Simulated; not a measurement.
SrSnO$_{3}$ (cubic perovskite), relaxed and computed with several functionals (plane waves, PAW).

| functional | a (Å) | gap (eV) | B₀ by P(V) fit (GPa) |
|---|---|---|---|
| HSE06 | 4.055 | 3.21 | 167 |
| r²SCAN | 4.060 | 2.20 | 166 |
| PBEsol | [?] | [?] | [?] |

Task: Fill in the missing entries.

Result: 
- PBEsol, a (Å): 4.059
- PBEsol, gap (eV): 1.37
- PBEsol, B₀ by P(V) fit (GPa): 157

Standing as an ambient phase not checked: SrSnO3, cubic perovskite. Unstable at this level: SrSnO3, cubic perovskite with PBEsol. All cells were relaxed under the symmetry of their starts (and spin orders); stability against distortions was not tested throughout. Spin–orbit coupling is left out wherever it is not named.

Potentials: the later of the program's two PAW sets.

The program is a plane-wave DFT code.
